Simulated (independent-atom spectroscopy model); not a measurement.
## Nb₆AlGe: electron backscattering and penetration

Material: Nb₆AlGe, density 7.787 g/cm³ (from a DFT-relaxed cell). Simulated by single-scattering Monte Carlo in a thick homogeneous target (6000 tracks per energy, so values carry statistical noise): Dirac partial-wave elastic cross sections of free atoms and continuous slowing down by the Joy-Luo formula, without straggling or secondary electrons. Tracks are followed down to 3 % of the beam energy or 100 eV, whichever is larger.

Beam tilt 70° from the normal.

| beam (keV) | backscatter coefficient | mean exit energy / beam energy | depth holding 99 % of tracks (nm) | median deposition depth (nm) | radius holding 90 % of exits (nm) |
| --- | --- | --- | --- | --- | --- |
| 3 | 0.60 | 0.79 | 52 | 11 | 33 |
| 15 | 0.63 | 0.83 | 640 | 160 | 380 |
| 50 | 0.63 | 0.85 | 4900 | 1300 | 2700 |

Run: 1.4 s of CPU time on 1 thread of Intel(R) Xeon(R) Processor @ 2.60GHz (shared host), peak memory 0.87 GiB.
